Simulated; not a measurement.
Calculated with an electronic-structure code: MnF$_{2}$, relaxation

input.yaml:

```yaml
crystal:
  lattice:
    - [5.00036403, 0.0, 0.0]
    - [0.0, 5.00036403, 0.0]
    - [0.0, 0.0, 3.28699768]
  atoms:
    - { symbol: Mn, position: [0.0, 0.0, 0.0], spin: 4.3 }
    - { symbol: Mn, position: [0.5, 0.5, 0.5], spin: -4.3 }
    - { symbol: F, position: [0.304, 0.304, 0.0] }
    - { symbol: F, position: [0.696, 0.696, 0.0] }
    - { symbol: F, position: [0.804, 0.196, 0.5] }
    - { symbol: F, position: [0.196, 0.804, 0.5] }
kpoints:
  mp_grid: { grid: [4, 4, 6], shift: [0, 0, 0] }
magnetization:
  spin_polarized: true
scf:
  occupations: { method: fermi_dirac, width: 0.0317 }
hamiltonian:
  pseudopotentials: { kind: paw }
  xc: r2scan
  dispersion: d4
basis:
  ecutwfc: 500
output:
  forces: true
  stress: true
  eigenvalues: true
  write_density: true
  write_potential: true
  elf: true
  volumetric_format: npy
relax:
  max_steps: 40
  cell: {}
```

The command:

```bash
dft run input.yaml --threads 1 --pin off --max-ram 2560MiB --backend cpu --events-out ev --progress --plain --runs-dir out
```

Origin of the cell: a known structure type with other elements, at an estimated volume, so it need not be a known compound.

Output (shortened):

```
Pseudopotentials: kind: paw
Pseudopotential: Mn, paw, valence charge 15, recommended cutoff 500 eV (meta_gga), Mn.paw
Pseudopotential: F, paw, valence charge 7, recommended cutoff 500 eV (meta_gga), F.paw
Functional definition: r2SCAN
  exchange = r2scan_x(k0 = k0, k1 = k1, a1 = a1)
  correlation = r2scan_c
Crystal: 6 atoms, lattice volume = 82.187 Å³
Basis set: ecut = 500 eV, 2063 PW (Γ), exchange–correlation on 160×160×96 points (64 copies of the dense FFT grid, shifted against one another)
Bands: 40, of which v1, the nominal top of the filled ones, is band 29 counted from 1 (28 counted from 0)
Symmetry: 8 space group operations
Space group: Cmmm (ITA 65), of the structure as read, at distance tolerance 4.3e-5 Å
[… 10 lines left out …]
Starting moments: Σ|m| = 8.6 μB on 2 of 6 sites
Starting magnetic order: altermagnet, d-wave, planar spin-momentum locking; spin-degenerate planes through Γ normal to [0 1 0], [1 0 0] of the run's lattice
Functional: x = r2scan, c = r2scan; τ floored in thin density (d = 2e-4 eV/Å³)
SCF iter   1: F=—  HF=-11063.886121 eV  Δρ=1.51e-1  dr2=6.14e1  dr2_τ=1.40e-1  dr2_m=1.24e0  M=0.000 μB ∫|m|=8.720 μB  defer=2
SCF iter   2: F=—  HF=-11054.403516 eV  Δρ=6.02e-2  dr2=7.06e0  dr2_τ=1.69e-1  dr2_m=1.31e0  M=0.000 μB ∫|m|=9.498 μB  defer=178  κ⁻¹=1.0e0(r=1)
SCF iter   3: F=—  HF=-11053.142223 eV  Δρ=3.07e-2  dr2=1.68e0  dr2_τ=2.45e-2  dr2_m=4.11e-1  M=0.000 μB ∫|m|=9.620 μB  defer=274  κ⁻¹=2.2e-2(r=2)
SCF iter   4: F=—  HF=-11052.969171 eV  Δρ=1.19e-2  dr2=2.80e-1  dr2_τ=5.21e-3  dr2_m=1.56e-2  M=0.000 μB ∫|m|=9.688 μB  defer=260  κ⁻¹=4.0e-3(r=3)
SCF iter   5: F=—  HF=-11053.022587 eV  Δρ=6.44e-3  dr2=7.87e-2  dr2_τ=1.53e-3  dr2_m=2.07e-3  M=0.000 μB ∫|m|=9.715 μB  defer=254
SCF iter   6: F=—  HF=-11053.040326 eV  Δρ=4.74e-3  dr2=4.87e-2  dr2_τ=9.41e-4  dr2_m=9.98e-4  M=0.000 μB ∫|m|=9.718 μB  defer=254  κ⁻¹=1.0e0(r=1)
SCF iter   7: F=—  HF=-11053.063951 eV  Δρ=1.03e-3  dr2=3.12e-3  dr2_τ=6.18e-5  dr2_m=1.82e-4  M=0.000 μB ∫|m|=9.729 μB  defer=254  κ⁻¹=3.6e-3(r=2)
SCF iter   8: F=—  HF=-11053.063345 eV  Δρ=6.65e-4  dr2=7.66e-4  dr2_τ=2.21e-5  dr2_m=3.88e-5  M=0.000 μB ∫|m|=9.729 μB  defer=254  κ⁻¹=1.6e-3(r=3)
SCF iter   9: F=—  HF=-11053.064191 eV  Δρ=3.39e-4  dr2=1.74e-4  dr2_τ=5.93e-6  dr2_m=8.59e-6  M=0.000 μB ∫|m|=9.728 μB  defer=254  κ⁻¹=9.4e-4(r=4)
SCF iter  10: F=—  HF=-11053.064650 eV  Δρ=1.26e-4  dr2=3.46e-5  dr2_τ=9.27e-7  dr2_m=3.25e-6  M=0.000 μB ∫|m|=9.726 μB  defer=254  κ⁻¹=5.2e-5(r=5)
SCF iter  11: F=—  HF=-11053.064616 eV  Δρ=7.55e-5  dr2=1.01e-5  dr2_τ=3.77e-7  dr2_m=1.06e-6  M=0.000 μB ∫|m|=9.726 μB  defer=254  κ⁻¹=9.2e-6(r=6)
SCF iter  12: F=—  HF=-11053.064613 eV  Δρ=2.65e-5  dr2=1.09e-6  dr2_τ=4.55e-8  dr2_m=1.41e-7  M=0.000 μB ∫|m|=9.726 μB  defer=254  κ⁻¹=5.5e-6(r=7)
SCF iter  13: F=—  HF=-11053.064615 eV  Δρ=1.73e-5  dr2=4.81e-7  dr2_τ=1.16e-8  dr2_m=4.08e-8  M=0.000 μB ∫|m|=9.726 μB  defer=254  κ⁻¹=7.9e-7(r=8)
SCF iter  14: F=—  HF=-11053.064615 eV  Δρ=8.80e-6  dr2=1.32e-7  dr2_τ=4.04e-9  dr2_m=7.15e-9  M=0.000 μB ∫|m|=9.726 μB  defer=254  κ⁻¹=2.9e-7(r=8)
SCF iter  15: F=—  HF=-11053.064614 eV  Δρ=4.19e-6  dr2=8.37e-9  dr2_τ=3.59e-10  dr2_m=1.03e-8  M=0.000 μB ∫|m|=9.726 μB  defer=254  κ⁻¹=3.9e-7(r=8)
SCF iter  16: F=-11053.064614 eV  HF=-11053.064614 eV  Δρ=9.05e-7  dr2=9.70e-10  dr2_τ=2.66e-11  dr2_m=2.48e-10  M=0.000 μB ∫|m|=9.726 μB
relax step   1: F+E_penalty+E_count = -11053.064614 eV  Δ(F+E_penalty+E_count) = +0.000e0 eV  max|allowed force component| = 1.893e-2 eV/Å  Δτ_max = 0.0000 Å  P = -4.845 GPa  Ω = 82.187 Å³  ( […]
relax step   2: F+E_penalty+E_count = -11053.133824 eV  Δ(F+E_penalty+E_count) = -6.921e-2 eV  max|allowed force component| = 4.091e-2 eV/Å  Δτ_max = 0.0071 Å  P = -2.001 GPa  Ω = 79.358 Å³ […]
relax step   3: F+E_penalty+E_count = -11053.150684 eV  Δ(F+E_penalty+E_count) = -1.686e-2 eV  max|allowed force component| = 3.146e-2 eV/Å  Δτ_max = 0.0043 Å  P = +0.344 GPa  Ω = 77.287 Å³ […]
relax step   4: F+E_penalty+E_count = -11053.151275 eV  Δ(F+E_penalty+E_count) = -5.911e-4 eV  max|allowed force component| = 7.754e-3 eV/Å  Δτ_max = 0.0032 Å  P = +0.071 GPa  Ω = 77.436 Å³ […]
relax step   5: F+E_penalty+E_count = -11053.151264 eV  Δ(F+E_penalty+E_count) = +1.108e-5 eV  max|allowed force component| = 2.689e-4 eV/Å  Δτ_max = 0.0013 Å  P = +0.000 GPa  Ω = 77.480 Å³ […]
relax step   6: F+E_penalty+E_count = -11053.145612 eV  Δ(F+E_penalty+E_count) = +5.652e-3 eV  max|allowed force component| = 2.632e-4 eV/Å  Δτ_max = 0.0000 Å  P = +0.022 GPa  Ω = 77.480 Å³  stress off target by 2.29e-2 GPa […]
SCF 6 converged in 10 iterations: F = -11053.145612 eV  dr2 = 1.76e-11
basis re-selected at this cell: Δ(F+E_penalty+E_count) = +5.652e-3 eV, ΔP = +0.022 GPa vs the last step (what re-selecting the basis moved, of the pressure what is left beyond the Pulay corre […]
SCF converged after 10 iterations
Stability not checked: this state was not tested for a lower state beside it, because the mixer in use, unlike msr1, does not test its closes by its own steps (another_mixer; see scf.mixing.algorithm and scf.lower_state_search)
Magnetization: 0.0000 μB (29.0000 up, 29.0000 down)
Absolute magnetization: 9.6860 μB (∫|ρ↑−ρ↓|, with the PAW one-centre terms)
Spin contamination: 4.9602 ħ² per cell (⟨S²⟩ above its minimum at these occupations)
Per-site moments (μB) at R_I (Å): [(4.207578, 0.859910), (-4.207578, 0.859910), (-0.028265, 0.859910), (-0.028265, 0.859910), (0.028265, 0.859910), (0.028265, 0.859910)]
Free energy (F): -11053.145612 eV
Harris-Foulkes:  -11053.145612 eV  (|F-HF|=3.64e-11)
Internal energy: -11053.145612 eV  (E = F + TS)
E sigma→0 (E₀):  -11053.145612 eV
Fermi energy:    7.868734 eV
--- Per-component energies (eV) ---
  E_band       = -871.828636
  E_kinetic    = 1429.654380
  E_local      = -7205.410176  (includes V_loc(G=0)·N_el)
  E_nonlocal   = 811.666399
  E_hartree    = 2877.630095
  E_xc         = -528.771499
  E_vxc        = -776.223367  (∫ρ·V_xc dr)
  E_paw        = -3455.721296  (= ΣΔE_a)
  E_vpaw       = -942.418576  (= ΣTr[D̂ρ^β])
  E_aug_tail   = 0.004285  (compensation charges beyond the density's cutoff)
  E_vtau       = 55.638370  (kinetic-family band-sum trace: ∫τ·v_τ [+ j·A + Jᵃ·Aᵃ] dr)
  E_ewald      = -4981.138847
  E_disp       = -0.367301  (pairwise vdW)
  E_core_change = -0.691652  (= ΣΔE_core)
  E_smearing   = -0.000000  (= −TS)
  Σ components = -11053.145612   (vs F -11053.145612, Δ=0.00e0)
--- Forces (eV/Å), atoms counted from 1 ---
  atom   1  Mn     0.000000     0.000000     0.000000
  atom   2  Mn     0.000000     0.000000     0.000000
  atom   3  F     -0.000263    -0.000263     0.000000
  atom   4  F      0.000263     0.000263     0.000000
  atom   5  F     -0.000263     0.000263     0.000000
  atom   6  F      0.000263    -0.000263     0.000000
  max |Σ_I F_I| component: 0.00e0 eV/Å
--- Stress (GPa, compression-positive) ---
        0.022923      -0.000000       0.000000
       -0.000000       0.022923       0.000000
        0.000000       0.000000       0.020576
  P = ⅓ Tr σ = 0.0221 GPa (0.221 kbar)
--- Relaxed structure (5 steps of the walk, 5 accepted, 1 SCFs on fresh bases) ---
  F+E_penalty+E_count = -11053.145612 eV   max|allowed force component| = 2.632e-4 eV/Å   (the final SCF, on the basis selected at the relaxed cell)
  cell:  # Å, volume = 77.4796 Å³
    - [4.852547, 1.745e-9, 0.0]
    - [1.745e-9, 4.852547, 0.0]
    - [0.0, 0.0, 3.290393]
  atoms:
    - { symbol: Mn, position: [0.0, 0.0, 0.0] }
    - { symbol: Mn, position: [0.500000, 0.500000, 0.500000] }
    - { symbol: F, position: [0.303770, 0.303770, 0.0] }
    - { symbol: F, position: [0.696230, 0.696230, 0.0] }
    - { symbol: F, position: [0.803770, 0.196230, 0.500000] }
    - { symbol: F, position: [0.196230, 0.803770, 0.500000] }
```

Caveats: one start, so the magnetic state may not be the lowest; the relaxation held the start's symmetry, so the end may be a saddle point.

Time: 83 s of wall time on 1 CPU thread(s) of a shared host, from the program's own first density.
